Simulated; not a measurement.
Input file for the program:

Input:
```yaml
crystal:
  lattice:
    - [7.5492617242, 0.0, 0.0]
    - [-3.7746308621, 6.537852433, 0.0]
    - [0.0, 0.0, 5.1936214179]
  atoms:
    - { symbol: Ti, position: [0.0, 0.7489961394, 0.75] }
    - { symbol: Ti, position: [0.0, 0.2510038606, 0.25] }
    - { symbol: Ti, position: [0.2510038606, 0.0, 0.25] }
    - { symbol: Ti, position: [0.7489961394, 0.0, 0.75] }
    - { symbol: Ti, position: [0.2510038606, 0.2510038606, 0.75] }
    - { symbol: Ti, position: [0.7489961394, 0.7489961394, 0.25] }
    - { symbol: Ti, position: [0.3333333333, 0.6666666667, 0.5] }
    - { symbol: Ti, position: [0.6666666667, 0.3333333333, 0.5] }
    - { symbol: Ti, position: [0.6666666667, 0.3333333333, 0.0] }
    - { symbol: Ti, position: [0.3333333333, 0.6666666667, 0.0] }
    - { symbol: Ge, position: [0.6108890517, 0.6108890517, 0.75] }
    - { symbol: Ge, position: [0.3891109483, 0.3891109483, 0.25] }
    - { symbol: Ge, position: [0.0, 0.6108890517, 0.25] }
    - { symbol: Ge, position: [0.0, 0.3891109483, 0.75] }
    - { symbol: Ge, position: [0.3891109483, 0.0, 0.75] }
    - { symbol: Ge, position: [0.6108890517, 0.0, 0.25] }
kpoints:
  mp_grid: { grid: [7, 7, 8] }
hamiltonian:
  xc: r2scan
  pseudopotentials: { kind: paw }
scf:
  occupations: { method: gaussian, width: 0.05 }
relax:
  f_tol: 0.01
  max_steps: 60
  cell: { stress_tol: 0.015 }
output: { eigenvalues: true }
```

Output (shortened):

```
Pseudopotential: Ti, paw, valence charge 12
Pseudopotential: Ge, paw, valence charge 14
Functional definition: r2SCAN
Crystal: 16 atoms, lattice volume = 256.336 Å³
Basis set: ecut = 500 eV, 6553 PW (Γ), exchange–correlation on 240×240×160 points (64 copies of the dense FFT grid, shifted against one another)
Bands: 123, of which v1, the nominal top of the filled ones, is band 102 counted from 1 (101 counted from 0)
Symmetry: 24 space group operations
Space group: P63/mcm (ITA 193), of the structure as read, at distance tolerance 6.4e-5 Å
k-points: 40 of 392
SCF iter   1: F=—  HF=-50873.163077 eV  |F-HF|=—  |Δ(HF+E_count)|=         —  Δρ=1.70e-2  dr2=1.13e0  dr2_τ=1.53e-1  ethr=1.77e-3  ⟨swp⟩=5.2  Hψ=18729  notcnv=0  defer=31
preconditioner: auto → Kerker (q_TF=auto, 2.626 Å⁻¹)
SCF iter   2: F=—  HF=-50873.304521 eV  |F-HF|=—  |Δ(HF+E_count)|=   1.41e-1  Δρ=6.68e-3  dr2=1.66e-1  dr2_τ=1.94e-2  ethr=5.56e-4  ⟨swp⟩=2.8  Hψ=9342  notcnv=0  defer=559
SCF iter   3: F=—  HF=-50873.301446 eV  |F-HF|=—  |Δ(HF+E_count)|=   3.08e-3  Δρ=3.62e-3  dr2=7.50e-2  dr2_τ=4.14e-3  ethr=8.12e-5  ⟨swp⟩=2.0  Hψ=5641  notcnv=0  defer=559
SCF iter   4: F=—  HF=-50873.300761 eV  |F-HF|=—  |Δ(HF+E_count)|=   6.85e-4  Δρ=1.71e-3  dr2=8.13e-3  dr2_τ=5.41e-4  ethr=3.68e-5  ⟨swp⟩=2.0  Hψ=5201  notcnv=0  defer=559
SCF iter   5: F=—  HF=-50873.303694 eV  |F-HF|=—  |Δ(HF+E_count)|=   2.93e-3  Δρ=4.72e-4  dr2=1.16e-3  dr2_τ=4.00e-5  ethr=3.99e-6  ⟨swp⟩=3.0  Hψ=8322  notcnv=0  defer=559
SCF iter   6: F=—  HF=-50873.303706 eV  |F-HF|=—  |Δ(HF+E_count)|=   1.20e-5  Δρ=1.56e-4  dr2=1.61e-4  dr2_τ=2.93e-6  ethr=5.67e-7  ⟨swp⟩=2.0  Hψ=6835  notcnv=0  defer=559
SCF iter   7: F=—  HF=-50873.303733 eV  |F-HF|=—  |Δ(HF+E_count)|=   2.76e-5  Δρ=4.67e-5  dr2=1.30e-5  dr2_τ=2.62e-7  ethr=7.88e-8  ⟨swp⟩=2.0  Hψ=5372  notcnv=0  defer=559
SCF iter   8: F=—  HF=-50873.303822 eV  |F-HF|=—  |Δ(HF+E_count)|=   8.87e-5  Δρ=1.38e-5  dr2=1.77e-6  dr2_τ=2.50e-8  ethr=6.40e-9  ⟨swp⟩=2.0  Hψ=5918  notcnv=0  defer=559
SCF iter   9: F=-50873.303822 eV  HF=-50873.303822 eV  |F-HF|=4.91e-8  |Δ(HF+E_count)|=   7.20e-8  Δρ=3.41e-6  dr2=7.20e-8  dr2_τ=9.20e-10  ethr=4.90e-11  ⟨swp⟩=9.3  Hψ=20487  notcnv=0
SCF 1 converged in 9 iterations: F = -50873.303822 eV  dr2 = 7.20e-8
relax step   1: F+E_penalty+E_count = -50873.30382173 eV  Δ(F+E_penalty+E_count) = +0.000e0 eV  max|allowed force component| = 1.966e-2 eV/Å  Δτ_max = 0.0000 Å  P = -0.058 GPa  Ω = 256.336 Å³  (9 SCF iters, dr2 threshold 1.00e-7 eV, accepted)
Crystal: 16 atoms, lattice volume = 256.261 Å³
iter 1 solved again at ethr=1.95e-6 eV; its pass at ethr=3.10e-3 eV (dr2=3.97e-3 eV) is discarded
SCF iter   1: F=—  HF=-50873.300026 eV  |F-HF|=—  |Δ(HF+E_count)|=         —  Δρ=6.00e-4  dr2=3.92e-3  dr2_τ=7.40e-3  ethr=1.95e-6  ⟨swp⟩=1.7  Hψ=15835  notcnv=0
preconditioner: auto → Kerker (q_TF=auto, 2.627 Å⁻¹)
SCF iter   2: F=—  HF=-50873.303992 eV  |F-HF|=—  |Δ(HF+E_count)|=   3.97e-3  Δρ=4.16e-4  dr2=6.82e-4  dr2_τ=5.69e-5  ethr=1.92e-6  ⟨swp⟩=2.0  Hψ=8566  notcnv=0
SCF iter   3: F=—  HF=-50873.303946 eV  |F-HF|=—  |Δ(HF+E_count)|=   4.65e-5  Δρ=2.06e-4  dr2=6.77e-4  dr2_τ=7.26e-6  ethr=3.34e-7  ⟨swp⟩=2.0  Hψ=5718  notcnv=0
SCF iter   4: F=—  HF=-50873.303873 eV  |F-HF|=—  |Δ(HF+E_count)|=   7.25e-5  Δρ=7.08e-5  dr2=3.06e-5  dr2_τ=8.19e-7  ethr=3.32e-7  ⟨swp⟩=2.0  Hψ=5803  notcnv=0
SCF iter   5: F=—  HF=-50873.303864 eV  |F-HF|=—  |Δ(HF+E_count)|=   9.35e-6  Δρ=4.03e-5  dr2=4.59e-6  dr2_τ=2.04e-7  ethr=1.50e-8  ⟨swp⟩=2.0  Hψ=5958  notcnv=0
SCF iter   6: F=—  HF=-50873.303914 eV  |F-HF|=—  |Δ(HF+E_count)|=   5.00e-5  Δρ=1.21e-5  dr2=6.13e-7  dr2_τ=2.26e-8  ethr=2.25e-9  ⟨swp⟩=2.0  Hψ=5940  notcnv=0
SCF iter   7: F=—  HF=-50873.303914 eV  |F-HF|=—  |Δ(HF+E_count)|=   1.93e-8  Δρ=4.46e-6  dr2=6.29e-8  dr2_τ=4.14e-9  ethr=3.01e-10  ⟨swp⟩=2.0  Hψ=6042  notcnv=0
SCF iter   8: F=-50873.303914 eV  HF=-50873.303914 eV  |F-HF|=1.53e-8  |Δ(HF+E_count)|=   8.21e-9  Δρ=2.27e-6  dr2=1.93e-8  dr2_τ=7.60e-10  ethr=1.18e-11  ⟨swp⟩=8.1  Hψ=19029  notcnv=0
SCF 2 converged in 8 iterations: F = -50873.303914 eV  dr2 = 1.93e-8
relax step   2: F+E_penalty+E_count = -50873.30391404 eV  Δ(F+E_penalty+E_count) = -9.231e-5 eV  max|allowed force component| = 1.870e-2 eV/Å  Δτ_max = 0.0045 Å  P = +0.040 GPa  Ω = 256.261 Å³  energy of the carried Pulay correction = +4.012e-5 eV  (8 SCF …
Crystal: 16 atoms, lattice volume = 256.286 Å³
iter 1 solved again at ethr=4.56e-7 eV; its pass at ethr=3.10e-3 eV (dr2=9.31e-4 eV) is discarded
SCF iter   1: F=—  HF=-50873.303034 eV  |F-HF|=—  |Δ(HF+E_count)|=         —  Δρ=2.90e-4  dr2=9.20e-4  dr2_τ=1.81e-3  ethr=4.56e-7  ⟨swp⟩=1.4  Hψ=15491  notcnv=0
preconditioner: auto → Kerker (q_TF=auto, 2.626 Å⁻¹)
SCF iter   2: F=—  HF=-50873.304000 eV  |F-HF|=—  |Δ(HF+E_count)|=   9.67e-4  Δρ=2.01e-4  dr2=1.58e-4  dr2_τ=1.35e-5  ethr=4.51e-7  ⟨swp⟩=2.0  Hψ=8565  notcnv=0
SCF iter   3: F=—  HF=-50873.303992 eV  |F-HF|=—  |Δ(HF+E_count)|=   8.71e-6  Δρ=9.90e-5  dr2=1.57e-4  dr2_τ=1.66e-6  ethr=7.77e-8  ⟨swp⟩=2.0  Hψ=5718  notcnv=0
SCF iter   4: F=—  HF=-50873.303974 eV  |F-HF|=—  |Δ(HF+E_count)|=   1.74e-5  Δρ=3.45e-5  dr2=7.08e-6  dr2_τ=1.99e-7  ethr=7.72e-8  ⟨swp⟩=2.0  Hψ=5806  notcnv=0
SCF iter   5: F=—  HF=-50873.304040 eV  |F-HF|=—  |Δ(HF+E_count)|=   6.55e-5  Δρ=1.96e-5  dr2=1.12e-6  dr2_τ=4.79e-8  ethr=3.47e-9  ⟨swp⟩=2.0  Hψ=5954  notcnv=0
SCF iter   6: F=—  HF=-50873.304040 eV  |F-HF|=—  |Δ(HF+E_count)|=   2.98e-8  Δρ=5.87e-6  dr2=1.44e-7  dr2_τ=5.05e-9  ethr=5.47e-10  ⟨swp⟩=2.0  Hψ=5941  notcnv=0
SCF iter   7: F=-50873.304040 eV  HF=-50873.304040 eV  |F-HF|=9.82e-9  |Δ(HF+E_count)|=   3.97e-9  Δρ=2.11e-6  dr2=1.38e-8  dr2_τ=9.58e-10  ethr=1.07e-11  ⟨swp⟩=6.2  Hψ=19654  notcnv=0
SCF 3 converged in 7 iterations: F = -50873.304040 eV  dr2 = 1.38e-8
relax step   3: F+E_penalty+E_count = -50873.30403975 eV  Δ(F+E_penalty+E_count) = -1.257e-4 eV  max|allowed force component| = 4.464e-4 eV/Å  Δτ_max = 0.0022 Å  P =  0.000 GPa  Ω = 256.286 Å³  energy of the carried Pulay correction = +2.684e-5 eV  (7 SCF …
Crystal: 16 atoms, lattice volume = 256.286 Å³
iter 1 solved again at ethr=3.35e-8 eV; its pass at ethr=3.10e-3 eV (dr2=6.84e-5 eV) is discarded
SCF iter   1: F=—  HF=-50873.303931 eV  |F-HF|=—  |Δ(HF+E_count)|=         —  Δρ=2.35e-6  dr2=1.53e-8  dr2_τ=4.78e-9  ethr=3.35e-8  ⟨swp⟩=3.6  Hψ=30016  notcnv=0
preconditioner: auto → Kerker (q_TF=auto, 2.626 Å⁻¹)
SCF iter   2: F=—  HF=-50873.304002 eV  |F-HF|=—  |Δ(HF+E_count)|=   7.15e-5  Δρ=1.20e-6  dr2=4.35e-9  dr2_τ=2.64e-10  ethr=7.52e-12  ⟨swp⟩=3.0  Hψ=10030  notcnv=0
SCF iter   3: F=—  HF=-50873.304002 eV  |F-HF|=—  |Δ(HF+E_count)|=  1.75e-10  Δρ=6.82e-7  dr2=2.31e-9  dr2_τ=4.80e-11  ethr=2.13e-12  ⟨swp⟩=2.0  Hψ=5184  notcnv=0
SCF iter   4: F=—  HF=-50873.304002 eV  |F-HF|=—  |Δ(HF+E_count)|=  2.91e-11  Δρ=6.60e-7  dr2=2.17e-9  dr2_τ=8.93e-11  ethr=1.13e-12  ⟨swp⟩=2.0  Hψ=5899  notcnv=0
SCF iter   5: F=—  HF=-50873.304002 eV  |F-HF|=—  |Δ(HF+E_count)|=  2.04e-10  Δρ=2.35e-7  dr2=3.17e-10  dr2_τ=1.30e-11  ethr=1.06e-12  ⟨swp⟩=2.0  Hψ=5723  notcnv=0
SCF iter   6: F=—  HF=-50873.304002 eV  |F-HF|=—  |Δ(HF+E_count)|=  2.91e-11  Δρ=1.09e-7  dr2=7.96e-11  dr2_τ=2.05e-12  ethr=1.00e-12  ⟨swp⟩=1.0  Hψ=4920  notcnv=0
SCF iter   7: F=-50873.304002 eV  HF=-50873.304002 eV  |F-HF|=4.37e-11  |Δ(HF+E_count)|=    0.00e0  Δρ=2.25e-8  dr2=6.46e-12  dr2_τ=5.51e-14  ethr=1.00e-12  ⟨swp⟩=4.1  Hψ=18700  notcnv=0
SCF 4 converged in 7 iterations: F = -50873.304002 eV  dr2 = 6.46e-12
relax step   4: F+E_penalty+E_count = -50873.30400243 eV  Δ(F+E_penalty+E_count) = +3.732e-5 eV  max|allowed force component| = 4.472e-4 eV/Å  Δτ_max = 0.0000 Å  P = -0.001 GPa  Ω = 256.286 Å³  stress off target by 1.36e-3 GPa  SCF on the basis re-selected at …
basis re-selected at this cell: Δ(F+E_penalty+E_count) = +3.732e-5 eV, ΔP =  0.000 GPa vs the last step
the relaxation is at rest under the 24 symmetry operations that the run kept from its start: a minimum is not shown …
SCF converged after 7 iterations
Free energy (F): -50873.304002 eV
Harris-Foulkes:  -50873.304002 eV  (|F-HF|=4.37e-11)
Internal energy: -50873.293968 eV  (E = F + TS)
E sigma→0 (E₀):  -50873.298985 eV
Entropy (-TS):   -0.010035 eV (-0.627 meV/atom)
Fermi energy:    14.093013 eV
--- Per-component energies (eV) ---
  E_band       = -2090.115197
  E_kinetic    = 3410.607569
  E_local      = -20669.083664  (includes V_loc(G=0)·N_el)
  E_nonlocal   = 2596.745210
  E_hartree    = 8986.148235
  E_xc         = -1358.457865
  E_vxc        = -1756.670331  (∫ρ·V_xc dr)
  E_paw        = -22774.419682  (= ΣΔE_a)
  E_vpaw       = -3759.177875  (= ΣTr[D̂ρ^β])
  E_aug_tail   = 0.000981  (compensation charges beyond the density's cutoff)
  E_vtau       = 115.166336  (kinetic-family band-sum trace: ∫τ·v_τ [+ j·A + Jᵃ·Aᵃ] dr)
  E_ewald      = -21055.785586
  E_core_change = -9.049166  (= ΣΔE_core)
  E_smearing   = -0.010035  (= −TS)
  E_closure    = 0.000000  (closes the sum)
  Σ components = -50873.304002   (vs F -50873.304002, Δ=0.00e0)
  [band-id]    e_kinetic+e_local+e_nonlocal+2·e_hartree+e_vxc+e_vpaw+e_augmentation_tail+e_vtau = -2090.115304   (vs E_band -2090.115197, Δ=-1.07e-4)
--- Forces (eV/Å), atoms counted from 1 ---
  atom   1  Ti    -0.00001664     0.00002883     0.00000000
  atom   2  Ti     0.00001664    -0.00002883     0.00000000
  atom   3  Ti    -0.00003329     0.00000000     0.00000000
  atom   4  Ti     0.00003329     0.00000000     0.00000000
  atom   5  Ti    -0.00001664    -0.00002883     0.00000000
  atom   6  Ti     0.00001664     0.00002883     0.00000000
  atom   7  Ti     0.00000000     0.00000000     0.00000000
  atom   8  Ti     0.00000000     0.00000000     0.00000000
  atom   9  Ti     0.00000000     0.00000000     0.00000000
  atom  10  Ti     0.00000000     0.00000000     0.00000000
  atom  11  Ge    -0.00022361    -0.00038730     0.00000000
  atom  12  Ge     0.00022361     0.00038730     0.00000000
  atom  13  Ge     0.00022361    -0.00038730     0.00000000
  atom  14  Ge    -0.00022361     0.00038730     0.00000000
  atom  15  Ge     0.00044722     0.00000000     0.00000000
  atom  16  Ge    -0.00044722     0.00000000     0.00000000
  max |Σ_I F_I| component: 1.91e-17 eV/Å
--- Stress (GPa, compression-positive) ---
       -0.000207       0.000000       0.000000
        0.000000      -0.000207       0.000000
        0.000000       0.000000      -0.001365
  P = ⅓ Tr σ = -0.0006 GPa (-0.006 kbar)
--- Band table (eV; the first three rows and the last of 40) ---
  k-point 0: bands = ["-45.4209", "-45.4067", "-45.4067", "-45.3952", "-45.3945", "-45.3945", "-44.8698", "-44.8695", "-44.7205", "-44.7202", "-20.7340", "-20.6975", "-20.6841", "-20.6841", "-20.6772", "-20.6318", "-20.6318", "-20.6292", "-20.6292", …
  k-point 1: bands = ["-45.4199", "-45.4063", "-45.4063", "-45.3962", "-45.3950", "-45.3950", "-44.8642", "-44.8639", "-44.7262", "-44.7260", "-20.7309", "-20.6973", "-20.6886", "-20.6886", "-20.6712", "-20.6372", "-20.6372", "-20.6244", "-20.6244", …
  k-point 2: bands = ["-45.4171", "-45.4049", "-45.4049", "-45.3990", "-45.3963", "-45.3963", "-44.8482", "-44.8480", "-44.7426", "-44.7425", "-20.7220", "-20.6973", "-20.6952", "-20.6952", "-20.6591", "-20.6533", "-20.6533", "-20.6168", "-20.6168", …
  k-point 39: bands = ["-45.4076", "-45.4076", "-45.4008", "-45.4008", "-45.4008", "-45.4008", "-44.7956", "-44.7956", "-44.7956", "-44.7956", "-20.7047", "-20.7047", "-20.6788", "-20.6788", "-20.6788", "-20.6788", "-20.6308", "-20.6308", "-20.6129", …
--- Relaxed structure (3 steps of the walk, 3 accepted, 1 SCFs on fresh bases) ---
  F+E_penalty+E_count = -50873.30400243 eV   max|allowed force component| = 4.472e-4 eV/Å   (the final SCF, on the basis selected at the relaxed cell)
  cell:  # Å, volume = 256.2859 Å³
    - [7.547414851694621, 0.0, 0.0]
    - [-3.7737074258473107, 6.536252994467503, 0.0]
    - [0.0, 0.0, 5.195143906000681]
  atoms:
    - { symbol: Ti, position: [1.6653345369377348e-16, 0.7486976806937776, 0.75] }
    - { symbol: Ti, position: [2.7755575615628914e-17, 0.25130231930622254, 0.25] }
    - { symbol: Ti, position: [0.2513023193062225, 0.0, 0.25] }
    - { symbol: Ti, position: [0.7486976806937773, 0.0, 0.75] }
    - { symbol: Ti, position: [0.2513023193062225, 0.25130231930622254, 0.75] }
    - { symbol: Ti, position: [0.7486976806937775, 0.7486976806937776, 0.25] }
    - { symbol: Ti, position: [0.3333333333333333, 0.6666666666666666, 0.5] }
    - { symbol: Ti, position: [0.6666666666666665, 0.3333333333333333, 0.5] }
    - { symbol: Ti, position: [0.6666666666666665, 0.3333333333333333, 0.0] }
    - { symbol: Ti, position: [0.3333333333333333, 0.6666666666666666, 0.0] }
    - { symbol: Ge, position: [0.610833835624357, 0.610833835624357, 0.75] }
    - { symbol: Ge, position: [0.389166164375643, 0.389166164375643, 0.25] }
    - { symbol: Ge, position: [5.551115123125783e-17, 0.610833835624357, 0.25] }
    - { symbol: Ge, position: [2.7755575615628914e-17, 0.389166164375643, 0.75] }
    - { symbol: Ge, position: [0.38916616437564294, 0.0, 0.75] }
    - { symbol: Ge, position: [0.6108338356243569, 0.0, 0.25] }
```

Cost: about 8 core-minutes (a rough figure) on shared cores.

Space group P6_3/mcm. The workflow started from a Materials Project entry (that database holds measured and hypothetical structures alike); the Crystallography Open Database files this formula in space group No. 193, but the cells were not matched. Whether it is the stable phase at ambient conditions was not checked. The r²SCAN relaxation kept the symmetry of its start; its stability against distortions is not shown here. No spin polarisation was allowed. Scalar-relativistic: spin–orbit coupling is off unless named, which matters more the heavier the elements.

Potentials: the later of the program's two PAW sets.

The program is a plane-wave DFT code.
